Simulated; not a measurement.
The relaxed structure here is a generated cell of Mo: the first start was made by a random draw of sites in a space group, and the end was not matched to a known phase here, so it may be hypothetical. Known forms of Mo include space group No. 229.

A relaxed structure of Mo. Space group P4/mmm (No. 123). These are PBE (plane waves to 420 eV, PAW, scalar-relativistic) values and carry that method's errors.

```cif
data_Mo3
_chemical_formula_sum 'Mo3'
_space_group_name_H-M_alt 'P 1'
_space_group_IT_number 1
_cell_length_a 3.49478
_cell_length_b 3.49478
_cell_length_c 4.84316
_cell_angle_alpha 90.000
_cell_angle_beta 90.000
_cell_angle_gamma 90.000
loop_
_space_group_symop_operation_xyz
  'x, y, z'
loop_
_atom_site_label
_atom_site_type_symbol
_atom_site_fract_x
_atom_site_fract_y
_atom_site_fract_z
_atom_site_occupancy
Mo1 Mo 0.50000 0.50000 0.00000 1
Mo2 Mo 0.00000 0.00000 0.00000 1
Mo3 Mo 0.50000 0.50000 0.50000 1
```

- Volume per atom: 19.72 Å³
- Density: 8.08 g/cm³
- Band gap: zero (metallic)
- Density of states at the Fermi level: about 1.4 states/eV/atom (0.05 eV Fermi–Dirac broadening, 13×13×10 k-mesh)
- Shortest distances: Mo–Mo 2.42 Å
- k-mesh: 13×13×10

No spin polarisation in the result.

The run could not lose the symmetry of its start: the end is stationary, and may be a saddle point rather than a minimum.

All atoms sit on sites fixed by symmetry, so only the cell could relax.
